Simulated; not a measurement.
A starting guess for Mg3TiNO3:

```
CELL_PARAMETERS angstrom
      2.98364     0.00000     0.00000
      0.00000     2.98364     0.00000
      0.00000     0.00000     8.43900
ATOMIC_POSITIONS crystal
  Ti 0.00000 0.00000 0.00000
  N  0.50000 0.50000 0.00000
  Mg 0.50000 0.50000 0.25253
  O  0.00000 0.00000 0.25253
  Mg 0.00000 0.00000 0.50169
  O  0.50000 0.50000 0.50169
  Mg 0.50000 0.50000 0.75084
  O  0.00000 0.00000 0.75084
```

Spin-polarised; directions of the starting spins, atom by atom: ↑ 0 0 0 0 0 0 0.

Problem. What pressure and largest force component does PBEsol in a plane-wave PAW code find here?

Solution. 0.1 GPa and 0.63 eV/Å.

Problem. Cell and atoms are relaxed under the start's symmetry. What changes?

Solution. The volume shrinks by 0.0 % and the energy changes by -6 meV/atom; space group P4/mmm (from P4mm). Structure at the end of this first relaxation, on a coarse k-mesh:
```
CELL_PARAMETERS angstrom
      2.95551     0.00000     0.00000
      0.00000     2.95551     0.00000
      0.00000     0.00000     8.60015
ATOMIC_POSITIONS crystal
  Ti 0.00000 0.00000 0.00126
  N  0.50000 0.50000 0.00126
  Mg 0.50000 0.50000 0.25345
  O  0.00000 0.00000 0.25587
  Mg 0.00000 0.00000 0.50126
  O  0.50000 0.50000 0.50128
  Mg 0.50000 0.50000 0.74907
  O  0.00000 0.00000 0.74668
```

The start of the workflow was typed in or built on a structure type; neither database checked (COD, Materials Project) lists it. Its standing as an ambient phase is unchecked. The PBEsol relaxation kept the symmetry of its start; its stability against distortions is not shown here. The workflow began spin-polarised and lost its moments.

Potentials: the earlier of the program's two PAW sets. The files were generated under PBE; for other functionals the program regenerates the frozen cores, and for LDA and PBEsol the local potential too.
